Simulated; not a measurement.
**FrAu (space group Pm-3m, from a cell of CsAu)**

Computed with an electronic-structure code (plane waves, PAW, 600 eV cutoff): PBEsol, scalar-relativistic, no spin polarisation, 8×8×8 k-mesh, Gaussian smearing of 0.05 eV; PAW files: the program's generated set soft_2.

```
Fr Au
1.0
     4.33191    0.00000    0.00000
     0.00000    4.33191    0.00000
     0.00000    0.00000    4.33191
Fr Au
1 1
Direct
  0.50000 0.50000 0.50000
  0.00000 0.00000 0.00000
```

The cell came from substitution into a structure type; no database entry of this phase was matched, which doesn't show that none exists.

The pressure at this geometry is -1.0 GPa.

Task: Which orbitals make up the states within about 0.6 eV of each band edge?

Result: Valence edge: Au 6s 95 %. Conduction edge: Fr 7s 89 %, Au 6s 8 %. Shares are among the projected shells; the gap is 0.82 eV.

Density of states (tetrahedra, averaged over 0.4 eV; states/eV per cell of 2 atoms; energy in eV from the Fermi level; projections on Löwdin-orthogonalised atomic orbitals, summed over sites):

```tsv
E	total	Au 5d	Au 6s	Fr 7s	Fr 6p	Fr 6s
-3.25	0.0	0.0	0.0	0.0	0.0	0.0
-2.85	0.5	0.3	0.1	0.1	0.0	0.0
-2.45	20.0	19.1	0.4	0.2	0.2	0.0
-2.05	5.1	4.8	0.2	0.1	0.1	0.0
-1.65	1.0	0.1	0.6	0.2	0.1	0.0
-1.25	3.1	0.3	2.4	0.1	0.2	0.0
-0.85	0.2	0.0	0.2	0.0	0.0	0.0
-0.45	0.0	0.0	0.0	0.0	0.0	0.0
-0.05	0.0	0.0	0.0	0.0	0.0	0.0
0.35	0.0	0.0	0.0	0.0	0.0	0.0
0.75	0.1	0.0	0.0	0.1	0.0	0.0
1.15	0.3	0.0	0.0	0.2	0.0	0.0
1.55	0.7	0.0	0.1	0.3	0.0	0.0
1.95	1.5	0.0	0.1	0.6	0.0	0.0
2.35	2.1	0.0	0.1	0.9	0.0	0.0
2.75	1.2	0.0	0.1	0.3	0.0	0.0
3.15	1.1	0.0	0.0	0.1	0.0	0.0
3.55	1.6	0.0	0.0	0.0	0.0	0.0
3.95	2.2	0.0	0.0	0.1	0.0	0.0
4.35	1.5	0.0	0.0	0.1	0.0	0.0
4.75	3.5	0.0	0.0	0.1	0.0	0.0
5.15	2.0	0.0	0.0	0.0	0.0	0.0
```

Semilocal functionals underestimate band gaps, commonly by a third or more. For elements this heavy, spin–orbit coupling would shift levels and gaps; it isn't included here.

The PBEsol single point behind this (2 atoms in its input) took 10 s of wall time on 4 threads (processor not recorded). The program was a development build.
